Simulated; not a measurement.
YB₂:
```
CELL_PARAMETERS angstrom
      3.29662     0.00000     0.00000
     -1.64831     2.85496     0.00000
      0.00000     0.00000     3.85564
ATOMIC_POSITIONS crystal
  Y  0.00000 0.00000 0.00000
  B  0.33333 0.66667 0.50000
  B  0.66667 0.33333 0.50000
```

Relaxed with PBE. Special points in fractions of this cell's reciprocal vectors: Γ (0.000, 0.000, 0.000); M (0.500, 0.000, 0.000); K (0.333, 0.333, 0.000); A (0.000, 0.000, 0.500); L (0.500, 0.000, 0.500); H (0.333, 0.333, 0.500).

List the band energies nearest the Fermi level at these points for PBE in a plane-wave PAW code.

In eV from the Fermi level; about four levels below and three above (degenerate sets whole), none deeper than 8.9 eV; points with the same levels are listed once.

```tsv
k	below	above
Γ	-1.24 -0.69 -0.69 -0.63	5.25 5.37 5.37
M	-6.91 -2.20 -1.53 -0.54	2.93 4.52 6.20
K	-6.12 -6.12 -4.81 -0.82 -0.82	3.20 3.20 5.43
A	-5.02	0.34 0.34 2.71 2.71
L	-5.43 -2.59 -2.12 -0.47	4.72 5.33 7.19
H	-6.89 -6.89 -3.28 -0.83 -0.83	5.97 7.35 7.35
```

Space group P6/mmm. The first step of the workflow began from a Materials Project structure, measured or hypothetical; the Crystallography Open Database files this formula in space group No. 191, but the cells were not matched. Whether it is the stable phase at ambient conditions was not checked. The cell was relaxed with PBE under the symmetry of its start; its stability against distortions is not shown here. The run is not spin-polarised. Scalar-relativistic: spin–orbit coupling is off unless named, which matters more the heavier the elements.

Potentials: the later of the program's two PAW sets.
